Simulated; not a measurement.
# How far is this MgTl₄ from the hull?

Level of theory: DFT PBE, scalar-relativistic, plane waves, PAW. Settings: cutoff 420 eV, Γ-centred meshes spaced at most about 0.3 Å⁻¹, and about 0.25 Å⁻¹ or finer for metals (2π included), Gaussian smearing. No spin polarisation.

The zero of energy is the elements' standard structures at the same level; no fitted shifts are applied.

All energies are static (0 K, no zero-point motion). These runs have no spin–orbit coupling, which can matter for Tl.

The competitors are the elements and 5 reference phases of this chemical system (from databases or known types: Mg2Tl, Mg3Tl, Mg5Tl2, MgTl, MgTl3), relaxed at the same level; other known phases may be missing.

The candidate was reached from: random cell.

```
Mg Tl
1.0
     6.40928    0.00000    0.00000
    -3.20464    5.55060    0.00000
     0.00000    0.00000    5.70237
Mg Tl
1 4
Direct
  0.00000 0.00000 0.50000
  0.50000 0.00000 0.50000
  0.00000 0.50000 0.50000
  0.50000 0.50000 0.50000
  0.00000 0.00000 0.00000
```

Question: Is it stable, and against what?

Answer: Not stable. Its formation energy is 0.251 eV/atom. The lowest competing mixture at this composition is this:

```
phase      space group             source  share of atoms  ΔE_f (eV/atom)
   Tl                -            element          0.6000         -0.0058
 MgTl  Pm-3m (No. 221)  Materials Project          0.4000          -0.040
```

The lowest database cell of Tl (-0.0058) lies slightly below the reference, hence the non-zero entry.

The mixture lies at -0.019 eV/atom, and the candidate lies 0.27 eV/atom above it. The candidate matches no cell in the subsets of the Crystallography Open Database and the Materials Project at hand. The margin is far too high for a likely synthesis.
